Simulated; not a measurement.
A starting guess for CdTe:

```yaml
crystal:
  lattice:
    - [0.00000, 3.31833, 3.31833]
    - [3.31833, 0.00000, 3.31833]
    - [3.31833, 3.31833, 0.00000]
  atoms:
    - { symbol: Te, position: [0.75000, 0.75000, 0.75000] }
    - { symbol: Cd, position: [0.00000, 0.00000, 0.00000] }
```

**Question.** What pressure does the unnamed program at the PBEsol level (PAW) find here?

**Answer.** -2.4 GPa.

**Question.** Cell and atoms are relaxed under the start's symmetry. What changes?

**Answer.** The volume shrinks by 6.5 % and the energy changes by -19 meV/atom; space group F-43m. Structure at the end of this first relaxation, on a coarse k-mesh:
```yaml
crystal:
  lattice:
    - [0.00000, 3.24517, 3.24517]
    - [3.24517, 0.00000, 3.24517]
    - [3.24517, 3.24517, 0.00000]
  atoms:
    - { symbol: Te, position: [0.75000, 0.75000, 0.75000] }
    - { symbol: Cd, position: [0.00000, 0.00000, 0.00000] }
```

Symmetry was held in the PBEsol relaxation. Spin–orbit coupling is left out wherever it is not named.

Potentials: the later of the program's two PAW sets.
